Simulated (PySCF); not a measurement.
# C5H10 (SMILES CC=C(C)C): values from several kinds of calculation

**Molecular properties.** Dipole moment: 0.20 D (CAM-B3LYP/def2-TZVP, PySCF) [1]. Dipole moment: 0.20 D (PBE/def2-TZVP, PySCF) [1]. Highest occupied level: -7.90 eV (CAM-B3LYP/def2-TZVP, PySCF) [1]. Highest occupied level: -5.51 eV (PBE/def2-TZVP, PySCF) [1]. Mean static polarisability: 63.7 bohr³ (CAM-B3LYP/def2-TZVP, PySCF) [1]. Mean static polarisability: 66.0 bohr³ (PBE/def2-TZVP, PySCF) [1]. Orbital gap: 9.80 eV (CAM-B3LYP/def2-TZVP, PySCF) [1]. Orbital gap: 5.24 eV (PBE/def2-TZVP, PySCF) [1].

[1] gas phase, geometry B3LYP-D3(BJ)/def2-SVP.

Levels differ between rows, so values are not all on one footing.
